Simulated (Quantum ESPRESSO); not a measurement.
Quadrupole interaction in TeO2

```yaml
crystal:
  lattice:
    - [4.83262, 0.00000, 0.00000]
    - [0.00000, 4.83262, 0.00000]
    - [0.00000, 0.00000, 7.65129]
  atoms:
    - { symbol: Te, position: [0.97227, 0.97227, 0.50000] }
    - { symbol: Te, position: [0.52773, 0.47227, 0.75000] }
    - { symbol: Te, position: [0.02773, 0.02773, 0.00000] }
    - { symbol: Te, position: [0.47227, 0.52773, 0.25000] }
    - { symbol: O, position: [0.73979, 0.86074, 0.31512] }
    - { symbol: O, position: [0.63926, 0.23979, 0.56512] }
    - { symbol: O, position: [0.26021, 0.13926, 0.81512] }
    - { symbol: O, position: [0.36074, 0.76021, 0.06512] }
    - { symbol: O, position: [0.23979, 0.63926, 0.43488] }
    - { symbol: O, position: [0.13926, 0.26021, 0.18488] }
    - { symbol: O, position: [0.76021, 0.36074, 0.93488] }
    - { symbol: O, position: [0.86074, 0.73979, 0.68488] }
```
Geometry: a computed entry of the Materials Project; it was not checked against measured cells. It is TeO2 in P4₁2₁2; whether this form has been observed was not checked. Stability against distortions was not tested. Forces on the atoms reach 1.52 eV/Å at this level.

Principal values are ordered |Vxx| ≤ |Vyy| ≤ |Vzz|, η = (Vxx − Vyy)/Vzz, and C_Q = eQVzz/h is given by its size. Cores are frozen. Against all-electron runs on small test molecules, this scheme's |Vzz| missed by −2 to +6 % on O. Te had no test against all-electron runs. Spin–orbit coupling is left out, a limit on Te.

Quadrupole moments taken as inputs (sizes, barn, from the tables of PySCF and pymatgen): ¹⁷O 0.0256.

**Question.** What do the calculations give at each independent site (field gradients by PBE PAW (JTH datasets; density from pw.x of a modified build of Quantum ESPRESSO, gradients reconstructed from it by a script), 22.5 Ha, k-mesh 5×5×3 through Γ)?

**Answer.** 
| site | site symmetry | Vzz (10²¹ V/m²) | η_Q | ∣C_Q∣ (MHz) |
|---|---|---|---|---|
| Te (atoms 1, 2, 3, 4) | 2 | -47.03 | 0.36 | – |
| O (atoms 5, 6, 7, 8, 9, 10, …) | 1 | 13.30 | 0.45 | 8.24 (¹⁷O) |
